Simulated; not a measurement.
Monolayer Nb2OTe2 (V2Se2O-type, P4/mmm in the vacuum cell, 5 atoms) under equal strain ε along x and y, atoms relaxed, plane-wave PAW PBE. Strained cells keep size and symmetry, so buckling is not allowed; words on stability below refer to the unstrained layer.

```
ε (%)  tension xx (N/m)
-----  ----------------
-4                -9.10
-2                    ?
0                  0.00
2                  3.11
4                  5.66
```

### Question
Fit the shown tensions and predict the withheld one.

### Answer
A parabola gives σ = -0.07 + 184.0ε + (-1041)ε² N/m, whose slope estimates C11 + C12. At ε = -0.02 that is -4.17 N/m. The run itself gave -3.93 N/m.

The layer was typed in or built on a layer type; whether it exists free-standing was not checked. Symmetry was held in the PBE relaxation. At this level the flat layer is dynamically unstable (imaginary phonons). The workflow began spin-polarised and lost its moments. Spin–orbit coupling is left out wherever it is not named.

Potentials: the later of the program's two PAW sets.
